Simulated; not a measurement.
SiRu:
```xyz
8
Lattice="4.7064 0.0000 0.0000 0.0000 4.7064 0.0000 0.0000 0.0000 4.7064" Properties=species:S:1:pos:R:3 pbc="T T T"
Si     0.7644     1.5888     3.1175
Si     1.5888     3.1175     0.7644
Si     3.1175     0.7644     1.5888
Si     3.9420     3.9420     3.9420
Ru     4.0971     2.9625     1.7439
Ru     2.9625     1.7439     4.0971
Ru     1.7439     4.0971     2.9625
Ru     0.6093     0.6093     0.6093
```

Tensor components refer to the Cartesian frame of this cell.

Give the high-frequency dielectric tensor and the Born effective charge tensors of the independent atoms from DFPT, the unnamed program at the r²SCAN level (PAW).


ε∞:
```
34.6  0.00  0.00
0.00  34.6  0.00
0.00  0.00  34.6
```
Z* of atom 1 (Si), rows: field, columns: displacement, in e:
```
 4.31  -0.39  -0.05
 0.05   4.31  -0.39
 0.39   0.05   4.31
```
Z* of atom 5 (Ru), rows: field, columns: displacement, in e:
```
-4.31  -0.52   0.43
-0.43  -4.31  -0.52
 0.52  -0.43  -4.31
```

Static charges for comparison (Bader): Si1 +0.77, Ru5 -0.77 e. Born charges measure polarisation by displacement and can exceed these by far.

Space group P2_13. The r²SCAN relaxation kept the symmetry of its start; phonons on a q-mesh show no instability. No spin polarisation was allowed. Spin–orbit coupling is left out wherever it is not named.

Potentials: the earlier of the program's two PAW sets.
